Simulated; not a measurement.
Formation energy of Pa3Tl in the antiAuCu3 structure

The computed numbers are results of PBEsol, scalar-relativistic (collinear spin) in a plane-wave PAW code at 420 eV, 8×8×8 k-mesh, Gaussian smearing of 0.05 eV. The datasets are the program's generated set soft_2.

The cell came from substitution into a structure type; no database entry of this phase was matched, which doesn't show that none exists.

Symmetry: Pm-3m, No. 221, cubic system. Conventional cell: a = 4.585 Å, b = 4.585 Å, c = 4.585 Å, α = 90.00°, β = 90.00°, γ = 90.00°. Around Pa (site symmetry 4/mmm) lie 8 Pa at 3.24 Å and 4 Tl at 3.24 Å. Around Tl (site symmetry m-3m) lie 12 Pa at 3.24 Å. (Neighbours are counted to 15 % beyond the shortest distance.)

The elements were computed in their standard states with the same datasets, cutoff and functional (metals past bismuth relaxed, though not below 94.5 % of their measured volumes, the rest of the way estimated from pressure and bulk modulus). Absolute energies hang on the potentials; compare differences alone.

Energy of the relaxed cell (4 atoms, smearing extrapolated to zero): -51695.878 eV. Elements, in eV/atom: Pa -13466.883, Tl -11295.673.

**Question.** What is the formation energy?

**Answer.** [-51695.878 − (3 × -13466.883 + 1 × -11295.673)] / 4 = 0.11 eV/atom, or 11 kJ per mole of atoms.

The value is for 0 K, without zero-point energy. A positive value means that this structure is unstable even against the elements at this level.

No spin–orbit coupling, a notable omission for heavy elements. The starting moments died out; a magnetic state reached from other starts isn't excluded.

Cost: 5 of the runs behind this (inputs of 4 atoms) took 20 to 45 s of wall time each (median 20 s), on 4 threads (processor not recorded). Launch command: `dft run input.yaml --threads 4 --pin off --max-ram 4096MiB --backend cpu --events-out ev --progress --plain --runs-dir out`. The program was a development build.
